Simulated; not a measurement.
**GaN: computed property card**

GaN:
```
GaN
1.0
    2.94008     0.00000     0.00000
   -1.47004     2.54619     0.00000
    0.00000     0.00000     2.65438
Ga N
1 1
Cartesian
  0.00000   0.00000   0.00000
  1.47004   0.84873   1.32719
```

Space group P-6m2 (No. 187); conventional cell a = 2.9401 Å, b = 2.9401 Å, c = 2.6544 Å, α = 90.00°, β = 90.00°, γ = 120.00°.

Method: DFT-PBEsol with PAW potentials. Structure relaxed to zero pressure with the same functional. Other levels are named where they apply.

### Cell and energy

- Volume per atom: 9.94 Å³
- Density: 7.00 g/cm³
- Formation energy from the elements (no fitted shifts): 0.34 eV/atom

### Electronic structure

- Electronic character: metallic (no gap)
- Density of states at the Fermi level: 0.26 states/eV per atom (mean over ±0.08 eV)
- Gap with spin–orbit coupling: none (metallic)

### Mechanics

- Bulk modulus (Birch–Murnaghan fit): 190 GPa
- Pressure derivative B′: 4.8
- Elastic constants (relaxed ions, GPa): C11 = 368, C12 = 122, C13 = 36.3, C33 = 627, C44 = -69.1
- Mechanical stability: unstable (C has a negative eigenvalue)

### Phonons

Highest zone-centre frequency: 302 cm⁻¹
Zone-centre stability: unstable, softest mode 88i cm⁻¹

A made-up cell: these elements were put on the sites of a structure type; neither database checked (COD, Materials Project) lists it. It is not the phase usual at ambient conditions (space group No. 186, 216). The cell was relaxed with PBEsol under the symmetry of its start. As this level gives no gap, shear constants depend on the k-mesh and smearing (Fermi–Dirac, 0.1 eV here). As this level gives no gap, phonon frequencies hold no LO–TO term and depend on the k-mesh and smearing (Fermi–Dirac, 0.1 eV here). On the denser mesh and wider smearing of the elastic run this cell carries a stress of 0.7 GPa. The references are the lowest solids computed at this level, not always the standard phases (solids in place of the gases). Spin–orbit coupling is left out wherever it is not named.

Potentials: the later of the program's two PAW sets.
